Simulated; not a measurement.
AlP in space group P6_222 (No. 180; Al on 3d, P on 3c) at seven volumes, PBEsol (plane waves, PAW), shape and atoms relaxed at each. One row is withheld.

```
V (Å³/atom)  P (GPa)  gap on the k-mesh (eV)
-----------  -------  ----------------------
16.554         10.97                    0.64
17.100             ?                       ?
17.646          3.12                    0.80
18.191          0.00                    0.84
18.737         -2.66                    0.87
19.283         -4.95                    0.90
19.828         -6.90                    0.92
```

Task: Fit the shown pressures and predict the withheld one.

Result: P = (3/2)B₀(x^(7/2) − x^(5/2))[1 + (3/4)(B′ − 4)(x − 1)] with x = (V₀/V)^(2/3). Least squares on the six rows gives V₀ = 18.192 Å³/atom, B₀ = 95.7 GPa, B′ = 4.11. At V = 17.100, x = 1.0421 and P = 6.73 GPa. The run itself gave 6.75 GPa.

Task: Do the same for the gap.

Result: A parabola in y = ln(V/V₀) gives E_g = 0.84 + (1.5)y + (-7)y² eV; at y = -0.0619 that is 0.72 eV. The run gave 0.73 eV.

The start of the workflow was typed in or built on a structure type; neither database checked (COD, Materials Project) lists it. It is not the phase usual at ambient conditions (space group No. 216). The cell was relaxed with PBEsol under the symmetry of its start; of distortions, only those at the zone centre were tested.

Potentials: the earlier of the program's two PAW sets. The files were generated under PBE; for other functionals the program regenerates the frozen cores, and for LDA and PBEsol the local potential too.
